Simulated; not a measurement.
Here is the system:

CdTe:
```yaml
crystal:
  lattice:
    - [4.58346, 0.00000, 0.00000]
    - [-2.29173, 3.96939, 0.00000]
    - [0.00000, 0.00000, 7.51527]
  atoms:
    - { symbol: Cd, position: [0.33333, 0.66667, 0.00027] }
    - { symbol: Cd, position: [0.66667, 0.33333, 0.50027] }
    - { symbol: Te, position: [0.33333, 0.66667, 0.37473] }
    - { symbol: Te, position: [0.66667, 0.33333, 0.87473] }
```

This is the PBEsol-relaxed structure. Tensor components refer to the Cartesian frame of this cell.

All from DFT-PBEsol with PAW potentials, unless another level is named. Estimate the band gap.

0.69 eV (direct).

Give the formation energy from the elements (no fitted shifts).

-0.38 eV/atom.

And the hole effective mass, band 2 of 2 at the edge?

0.061 along x, 1.2 along z (mₑ).

Next, the valence-band maximum?

at Γ.

Space group P6_3mc (wurtzite). The first step of the workflow began from a Materials Project structure, measured or hypothetical; the Crystallography Open Database copy checked does not list it. It is not the phase usual at ambient conditions (space group No. 216). The PBEsol relaxation kept the symmetry of its start; its stability against distortions is not shown here. The references are the lowest solids computed at this level, not always the standard phases. Spin–orbit coupling is left out wherever it is not named.

Potentials: the earlier of the program's two PAW sets. The files were generated under PBE; for other functionals the program regenerates the frozen cores, and for LDA and PBEsol the local potential too.
